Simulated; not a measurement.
Input, command and steps of a relaxation.

```yaml
crystal:
  lattice:
    - [4.5275063413, 0.0, 0.0]
    - [-2.2637531707, 3.9209355074, 0.0]
    - [0.0, 0.0, 5.491964]
  atoms:
    - { symbol: Mn, position: [0.0, 0.0, 0.5], spin: 4.02 }
    - { symbol: Mn, position: [0.0, 0.0, 0.0], spin: 4.02 }
    - { symbol: Mn, position: [0.66666667, 0.33333333, 0.25], spin: 3.64 }
    - { symbol: Mn, position: [0.33333333, 0.66666667, 0.75], spin: 3.64 }
    - { symbol: Sb, position: [0.66666667, 0.33333333, 0.75] }
    - { symbol: Sb, position: [0.33333333, 0.66666667, 0.25] }
basis:
  ecutwfc: 500
kpoints:
  mp_grid: { grid: [6, 6, 4] }
hamiltonian:
  xc: r2scan
scf:
  occupations: { method: gaussian, width: 0.1 }
  lower_state_search: "off"
output:
  forces: true
  stress: true
  eigenvalues: true
  populations: true
magnetization:
  spin_polarized: true
relax:
  adjacent_minimum: "off"
  f_tol: 0.04
  max_steps: 70
  cell: { stress_tol: 0.4 }
```

```bash
dft run input.yaml --threads 4 --pin off --max-ram 10240MiB --backend cpu --events-out ev --progress --plain --runs-dir out
```

All numbers below come from DFT r2SCAN, scalar-relativistic, plane waves, PAW.

Of 3 frames 3 are shown, positions in Å and forces in eV/Å; the SCF threshold varies from step to step. Steps run on the plane waves of an earlier cell, with a Pulay correction in the pressure. The basis is chosen afresh for the last frame, the zero of the energies, and at times for earlier ones too; energy and pressure step there, also at an unchanged geometry.

```xyz
6
Lattice="4.5275 0.0000 0.0000 -2.2638 3.9209 0.0000 0.0000 0.0000 5.4920" Properties=species:S:1:pos:R:3:forces:R:3 pbc="T T T" step=1 free_energy_over_end_meV_per_atom=11.88 pressure_GPa=4.55
Mn    0.0000    0.0000    2.7460    0.0000    0.0000    0.0000
Mn    0.0000    0.0000    0.0000    0.0000    0.0000    0.0000
Mn    2.2638    1.3070    1.3730    0.0000    0.0000    0.0000
Mn    0.0000    2.6140    4.1190    0.0000    0.0000    0.0000
Sb    2.2638    1.3070    4.1190    0.0000    0.0000    0.0000
Sb    0.0000    2.6140    1.3730    0.0000    0.0000    0.0000
6
Lattice="4.6238 0.0000 0.0000 -2.3119 4.0043 0.0000 0.0000 0.0000 5.6101" Properties=species:S:1:pos:R:3:forces:R:3 pbc="T T T" step=2 free_energy_over_end_meV_per_atom=0.64 pressure_GPa=-0.15
Mn    0.0000    0.0000    2.8050    0.0000    0.0000    0.0000
Mn    0.0000    0.0000    0.0000    0.0000    0.0000    0.0000
Mn    2.3119    1.3348    1.4025    0.0000    0.0000    0.0000
Mn    0.0000    2.6695    4.2075    0.0000    0.0000    0.0000
Sb    2.3119    1.3348    4.2075    0.0000    0.0000    0.0000
Sb    0.0000    2.6695    1.4025    0.0000    0.0000    0.0000
6
Lattice="4.6238 0.0000 0.0000 -2.3119 4.0043 0.0000 0.0000 0.0000 5.6101" Properties=species:S:1:pos:R:3:forces:R:3 pbc="T T T" step=3 free_energy_over_end_meV_per_atom=0.00 pressure_GPa=-0.11
Mn    0.0000    0.0000    2.8050    0.0000    0.0000    0.0000
Mn    0.0000    0.0000    0.0000    0.0000    0.0000    0.0000
Mn    2.3119    1.3348    1.4025    0.0000    0.0000    0.0000
Mn    0.0000    2.6695    4.2075    0.0000    0.0000    0.0000
Sb    2.3119    1.3348    4.2075    0.0000    0.0000    0.0000
Sb    0.0000    2.6695    1.4025    0.0000    0.0000    0.0000
```

The run took 22 s on 4 threads of Intel(R) Xeon(R) 6975P-C (Granite Rapids), with other jobs on the host, peak memory 0.96 GiB.

The state reached may not be the lowest one. The k mesh is coarse. Spin-orbit coupling is left out, which matters for the bands of heavy elements. Only parallel moments were tried here.